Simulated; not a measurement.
## Li₂ThN₂: reading a single point

```xyz
15
Lattice="3.2259 5.5874 0.0000 -3.2259 5.5874 0.0000 0.0000 0.0000 5.5936" Properties=species:S:1:pos:R:3 pbc="T T T"
N    -1.0645    5.6433    1.5103
N     2.0968    7.4313    1.5103
N    -1.0323    9.2751    1.5103
N     1.0645    5.5315    4.0834
N    -2.0968    3.7436    4.0834
N     1.0323    1.8997    4.0834
Th    0.0000    0.0000    0.0000
Th   -0.0003    3.7251    0.1119
Th    0.0003    7.4497    5.4818
Li   -1.0645    5.7550    3.5240
Li    2.0001    7.3754    3.5240
Li   -0.9355    9.2192    3.5240
Li    1.0645    5.4198    2.0696
Li   -2.0001    3.7994    2.0696
Li    0.9355    1.9556    2.0696
```

Level: PBE, no spin polarisation; 420 eV; 5×5×5 Γ-centred mesh; fermi-dirac occupations (width 0.1 eV); the program, fixed geometry.

Task: What is the band gap?

Result: The gap on the k mesh is 1.66 eV; the mesh may miss the band edges, so the true gap of this level can be smaller.

Task: What is the character of the valence top and the conduction bottom?

Result: Within 0.7 eV of the edges, the states project mainly on N p (79 %) below the gap and on Th d (45 %), Th f (30 %) and N p (19 %) above it.

Task: Which atom feels the largest force, and which way?

Result: The largest is on N1 (and as large on other atoms): 3.13 eV/Å, components (-0.06, -0.50, -3.09). It makes 174° with the line to a nearest neighbour, Li10 at 2.02 Å, pointing away from it.

Task: What is the formation energy?

Result: -0.80 eV an atom against the elements' usual phases (free molecules for gases, crystals otherwise, with no correction for O₂ or N₂), so it is bound against them; other compounds may still compete. Relaxing would lower it.

Task: Give the Bader charges.

Result: Bader charges in e: Li +0.84, Th +2.06, N -1.88. In the mean Th gives up most and N takes most.

Task: What does the stress say?

Result: The pressure is -7.6 GPa (compression positive), so with the atoms held at these fractions the cell would first shrink; the forces are large, so a full relaxation may end otherwise. The principal stresses -8.0, -8.0, -6.7 GPa differ, so its shape would change too.

Task: What do density and ELF say about some of the short contacts?

Result: N–Li at 2.02 Å: least valence density 0.19 e/Å³ and ELF 0.07 there, a closed-shell (ionic or weak) contact. Th–N at 2.60 Å: least valence density 0.38 e/Å³ and ELF 0.26 there. Th–Li at 2.80 Å: least valence density 0.09 e/Å³ and ELF 0.04 there. These are pseudo-fields; inside the PAW spheres they differ from the all-electron ones.

Origin: a database entry at a rescaled volume. Caveats: an odd or shifted mesh can miss the band edges, so this level's true gap may be smaller; no spin-orbit coupling, which can shift this gap by tenths of an eV; forces this large suggest misplaced atoms in the database entry; atoms or cell far from equilibrium.

Run time: the run behind this (15 atoms in its input) needed 2.2 min (wall time) on one thread (processor not recorded). The program was a development build.
